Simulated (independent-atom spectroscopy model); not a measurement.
X-ray reflectivity of SiC / Zr / ZrO₂ / SrTiO₃

Model calculation of the specular X-ray reflectivity by Parratt recursion with Névot-Croce roughness and Henke factors; no beam divergence or background; θ is the grazing angle of incidence, not 2θ. Photon energy 8047.8 eV; layers from the top.

```tsv
layer	density (g/cm³)	thickness (nm)	roughness of its top (nm)
SiC	3.13	1.94	0.15
Zr	5.9	1.82	0.61
ZrO₂	5.03	33.5	0.37
SrTiO₃	5.12	substrate	0.92
```

(θ (°), log₁₀ R): (0.080, -0.01), (0.110, -0.01), (0.140, -0.02), (0.170, -0.02), (0.200, -0.03), (0.230, -0.04), (0.260, -0.05), (0.290, -0.09), (0.320, -0.48), (0.350, -0.88), (0.380, -1.13), (0.410, -1.35), (0.440, -1.56), (0.470, -1.68), (0.500, -1.84), (0.530, -2.00), (0.560, -2.10), (0.590, -2.22), (0.620, -2.37), (0.650, -2.47), (0.680, -2.56), (0.710, -2.70), (0.740, -2.82), (0.770, -2.91), (0.800, -3.01), (0.830, -3.16), (0.860, -3.27), (0.890, -3.36), (0.920, -3.49), (0.950, -3.65), (0.980, -3.76), (1.010, -3.87), (1.040, -4.03), (1.070, -4.19), (1.100, -4.29), (1.130, -4.40), (1.160, -4.54), (1.190, -4.61), (1.220, -4.61), (1.250, -4.64), (1.280, -4.65), (1.310, -4.60), (1.340, -4.55), (1.370, -4.53), (1.400, -4.51), (1.430, -4.46), (1.460, -4.44), (1.490, -4.43), (1.520, -4.42), (1.550, -4.40), (1.580, -4.40), (1.610, -4.41), (1.640, -4.41), (1.670, -4.42), (1.700, -4.43), (1.730, -4.45), (1.760, -4.47), (1.790, -4.48), (1.820, -4.51), (1.850, -4.54)

The reflectivity stays below one half from 0.32° on. Away from its ends the grid shows 1 minimum deeper than 0.02 in log₁₀ R, and log₁₀ R is -4.5 at 1.85°. Above the critical angle this step would barely resolve the fastest fringes.
